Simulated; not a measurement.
Ge$_{2}$H:
```
Ge2H
1.0
    3.98869     0.00000     0.00000
   -1.99435     3.45431     0.00000
    0.00000     0.00000    41.00000
Ge H
4 2
Direct
  0.00000   0.00000   0.45085
  0.33333   0.66667   0.47009
  0.33333   0.66667   0.52991
  0.00000   0.00000   0.54915
  0.00000   0.00000   0.41334
  0.00000   0.00000   0.58666
```
The layer is periodic in x and y and isolated along z.

Relaxed with r²SCAN+D4.

Problem. All from r²SCAN+D4 (plane waves, PAW), unless another level is named. Give the band gap.

Solution. 0.86 eV (direct).

Problem. And the HSE06 ionisation potential?

Solution. 4.76 eV.

Problem. What about the ionisation potential (Kohn–Sham)?

Solution. 4.59 eV.

Problem. Give the HSE06 gap on the r²SCAN+D4 cell.

Solution. 1.23 eV.

Problem. And the electron effective mass with spin–orbit coupling, in the valley at Γ?

Solution. 0.075 mₑ.

Space group P-6m2 (lonsdaleite (111) sheet of 2 bilayers). The layer was typed in or built on a layer type; whether it exists free-standing was not checked. Symmetry was held in the r²SCAN+D4 relaxation; its stability against distortions is not shown here. Scalar-relativistic: spin–orbit coupling is off unless named, which matters more the heavier the elements.

Potentials: the later of the program's two PAW sets.
